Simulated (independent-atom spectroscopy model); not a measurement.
**Angle-resolved photoemission from 0.53 nm V on Al₂O₃**

Model calculation of the angle-resolved photoelectron peak ratio of a uniform film on a substrate, with effective attenuation lengths from TPP-2M inelastic mean free paths (nominal band gaps) corrected for elastic scattering by the single-scattering albedo, Dirac-Hartree-Slater cross sections, magic-angle geometry in the dipole approximation. Angles are from the surface normal. Film V (5.42 g/cm³) on Al₂O₃ (3.95 g/cm³), photon energy 5414.7 eV, peaks V 2s (film) and Al 1s (substrate).

Attenuation lengths: 6.34 nm for the film peak in the film, 5.24 nm for the substrate peak in the film and 6.94 nm in the substrate.

The ratio is R = R∞·[1 − exp(−d/(L_f cos θ))]/exp(−d/(L_s cos θ)), with L_f and L_s the first two lengths and R∞ = 0.5995 the ratio of the bulk signals, which holds the third.

```
emission angle (°)  film/substrate ratio
                 0                0.0532
                10                0.0541
                20                0.0568
                30                0.0620
                40                0.0707
                45                0.0771
                50                0.0856
                55                0.0970
```
